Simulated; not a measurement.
Here is the system:

Ga₂O₃:
```cif
data_Ga4O6
_chemical_formula_sum 'Ga4 O6'
_space_group_name_H-M_alt 'P 1'
_space_group_IT_number 1
_cell_length_a 5.33232
_cell_length_b 5.33232
_cell_length_c 5.33232
_cell_angle_alpha 55.930
_cell_angle_beta 55.930
_cell_angle_gamma 55.930
loop_
_space_group_symop_operation_xyz
  'x, y, z'
loop_
_atom_site_label
_atom_site_type_symbol
_atom_site_fract_x
_atom_site_fract_y
_atom_site_fract_z
_atom_site_occupancy
Ga1 Ga 0.85572 0.85572 0.85572 1
Ga2 Ga 0.14428 0.14428 0.14428 1
Ga3 Ga 0.64428 0.64428 0.64428 1
Ga4 Ga 0.35572 0.35572 0.35572 1
O1 O 0.75000 0.44722 0.05278 1
O2 O 0.25000 0.55278 0.94722 1
O3 O 0.05278 0.75000 0.44722 1
O4 O 0.94722 0.25000 0.55278 1
O5 O 0.44722 0.05278 0.75000 1
O6 O 0.55278 0.94722 0.25000 1
```

This is the PBEsol-relaxed structure.

All from PBEsol in a plane-wave PAW code, unless another level is named. Estimate the electron effective mass with spin–orbit coupling.

0.22 mₑ (isotropic).

What about the hole effective mass?

0.68, 2.1, 3.6 mₑ (principal values).

What about the smallest direct gap on the standard path?

2.95 eV.

And the HSE06 gap on the PBEsol cell?

4.53 eV.

What about the weight of the valence-edge state by species (Voronoi cells)?

O 94 %, Ga 6 %.

Next, the conduction-band minimum?

at Γ.

Space group R-3c (corundum). The cell was relaxed with PBEsol under the symmetry of its start. Scalar-relativistic: spin–orbit coupling is off unless named, which matters more the heavier the elements.

Potentials: the earlier of the program's two PAW sets. The files were generated under PBE; for other functionals the program regenerates the frozen cores, and for LDA and PBEsol the local potential too.
